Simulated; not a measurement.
hypothetical GaAs (rock salt)

```cif
data_As4Ga4
_chemical_formula_sum 'Ga4 As4'
_space_group_name_H-M_alt 'Fm-3m'
_space_group_IT_number 225
_space_group_name_Hall '-F 4 2 3'
_cell_length_a 5.31484
_cell_length_b 5.31484
_cell_length_c 5.31484
_cell_angle_alpha 90.000
_cell_angle_beta 90.000
_cell_angle_gamma 90.000
loop_
_atom_site_label
_atom_site_type_symbol
_atom_site_symmetry_multiplicity
_atom_site_Wyckoff_symbol
_atom_site_fract_x
_atom_site_fract_y
_atom_site_fract_z
_atom_site_occupancy
Ga1 Ga 4 a 0.00000 0.00000 0.00000 1
As1 As 4 b 0.50000 0.50000 0.50000 1
```
(The calculation used a cell of 2 atoms; values per cell refer to that cell.)

E(V) scan at fixed shape, V₀ the volume above. Symmetry pins the atoms to their sites.

These are PBE-D3(BJ) (plane waves to 420 eV, PAW, scalar-relativistic) values and carry that method's errors. k mesh 15×15×15 (Γ-centred), Fermi-Dirac smearing 0.05 eV. The energy includes the smearing's −TS. GaAs was placed on the given prototype; in this space group it isn't among the measured cells at hand, so it is a hypothetical phase, unless it forms under other conditions; the measured ambient cells at hand have space group No. 216. GaAs was relaxed with its symmetry unable to fall. The relaxation of GaAs began in Pnma and ended in this group. The zero of ΔE is the relaxed starting cell. The last digit holds for this mesh only.

```json
[
 {"V (Å³/atom)": "16.890", "ΔE (meV/atom)": "57.1"},
 {"V (Å³/atom)": "17.203", "ΔE (meV/atom)": "38.3"},
 {"V (Å³/atom)": "17.515", "ΔE (meV/atom)": "23.7"},
 {"V (Å³/atom)": "17.828", "ΔE (meV/atom)": "12.9"},
 {"V (Å³/atom)": "18.141", "ΔE (meV/atom)": "5.6"},
 {"V (Å³/atom)": "18.454", "ΔE (meV/atom)": "1.4"},
 {"V (Å³/atom)": "18.766", "ΔE (meV/atom)": "0.0"},
 {"V (Å³/atom)": "19.079", "ΔE (meV/atom)": "1.2"},
 {"V (Å³/atom)": "19.392", "ΔE (meV/atom)": "4.8"},
 {"V (Å³/atom)": "19.705", "ΔE (meV/atom)": "10.5"},
 {"V (Å³/atom)": "20.018", "ΔE (meV/atom)": "18.2"},
 {"V (Å³/atom)": "20.330", "ΔE (meV/atom)": "27.7"},
 {"V (Å³/atom)": "20.643", "ΔE (meV/atom)": "38.7"}
]
```

Task: What bulk modulus B₀ follows from a third-order Birch-Murnaghan fit?

Result: 79.5 GPa.

Task: What is the fitted pressure derivative B₀′?

Result: 4.7.

(A scan under strain: stresses follow from slopes of the energy per volume, elastic moduli from its curvatures.)
